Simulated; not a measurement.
A distorted cell of CaTiO3 (cubic perovskite):

```
CaTiO3
1.0
    7.60726     0.00000     0.00000
    3.80363     3.80363     0.00000
    0.00000     0.00000     3.80363
Ca Ti O
2 2 6
Direct
  0.00000   0.00000   0.00000
  0.50000   0.00000   0.00000
  0.00000   0.50000   0.50000
  0.50000   0.50000   0.50000
  0.66324   0.67352   0.50000
  0.33676   0.32648   0.50000
  0.00000   0.50000   0.00000
  0.50000   0.50000   0.00000
  0.16324   0.00000   0.50000
  0.83676   0.00000   0.50000
```

Computed with LDA (plane waves to 420 eV, PAW, scalar-relativistic). k mesh 9×9×9 (Γ-centred), Fermi-Dirac smearing 0.05 eV. Compression counts positive. CaTiO3 is run without spin polarisation. CaTiO3 was relaxed with its symmetry unable to fall. This is a high-temperature form of CaTiO3.

What forces act on the atoms (eV/Å, Cartesian)?


```json
[
 {"atom": "Ca1", "Fx": "0.000", "Fy": "0.000", "Fz": "0.000"},
 {"atom": "Ca2", "Fx": "0.000", "Fy": "0.000", "Fz": "0.000"},
 {"atom": "Ti3", "Fx": "0.000", "Fy": "0.000", "Fz": "0.000"},
 {"atom": "Ti4", "Fx": "0.000", "Fy": "0.000", "Fz": "0.000"},
 {"atom": "O5", "Fx": "0.000", "Fy": "-1.769", "Fz": "0.000"},
 {"atom": "O6", "Fx": "0.000", "Fy": "1.769", "Fz": "0.000"},
 {"atom": "O7", "Fx": "0.000", "Fy": "0.000", "Fz": "0.000"},
 {"atom": "O8", "Fx": "0.000", "Fy": "0.000", "Fz": "0.000"},
 {"atom": "O9", "Fx": "1.769", "Fy": "0.000", "Fz": "0.000"},
 {"atom": "O10", "Fx": "-1.769", "Fy": "0.000", "Fz": "0.000"}
]
```

Give the stress tensor in GPa and the pressure.


```
  -10.4      0.0      0.0
    0.0    -10.4      0.0
    0.0      0.0      5.4
```
The pressure, a third of the trace, is -5.1 GPa.

(A displaced cell: forces are minus the slopes of the energy, force constants its curvatures, and phonons follow from these.)
